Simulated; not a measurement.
Generalised stacking fault of NbN (rock salt) on the {100} plane. The cell below holds the perfect crystal with the plane normal along z; tilting its third vector by the shift puts one fault into each cell, between planes 2.21 Å apart, at fixed cell height.

```
CELL_PARAMETERS angstrom
      3.12624     0.00000     0.00000
      0.00000     3.12624     0.00000
      1.56312     1.56312     6.63176
ATOMIC_POSITIONS crystal
  N  0.00000 0.00000 0.83333
  N  0.33333 0.33333 0.16667
  N  0.66667 0.66667 0.50000
  Nb 0.50000 0.50000 0.83333
  Nb 0.83333 0.83333 0.16667
  Nb 0.16667 0.16667 0.50000
```

In-plane vectors a = (3.126, 0.000) Å, b = (0.000, 3.126) Å, area 9.77 Å². The shift is s times the vector a (length 3.126 Å), so s = 1 restores the start. The shift is rigid: no atom relaxes. γ = [E(shift) − E(0)] / area.

Level of theory: PBE (plane waves to 420 eV, PAW, scalar-relativistic). k mesh 13×13×13 (Γ-centred), Fermi-Dirac smearing 0.05 eV. E is the zero-smearing estimate. With partly filled bands, the k mesh leaves noise in γ, roughly 0.02 J/m² as judged from a few cases. Faults lie only 6.6 Å apart, and holding the cell height and the atoms raises γ above its relaxed value. NbN is run without spin polarisation. NbN was relaxed with its symmetry unable to fall. The PAW data are the program's earlier set. This is a high-temperature form of NbN. γ is measured from zero shift. The last digit holds for this mesh only.

```
s      γ (J/m²)
-----  --------
0.000      0.00
0.083      0.07
0.167  withheld
0.250      0.80
0.333      1.58
0.417      2.28
0.500      2.56
0.583      2.28
0.667      1.58
0.750      0.80
0.833  withheld
0.917      0.07
```

Task: Fit a Fourier form (three harmonics of 1 − cos and sin) to the given rows and predict γ at s = 0.833.

Result: Least squares on the 10 given rows: γ = (1.284)·[1 − cos(2πs)] + (-0.236)·[1 − cos(4πs)], in J/m²; root-mean-square residual 0.010 J/m². At 0.833 the fit gives 0.29 J/m²; the calculation gives 0.29 J/m², the same to the digits shown. 

(The slope of γ gives the shear force per area between the displaced halves; near zero shift its curvature is an elastic stiffness.)
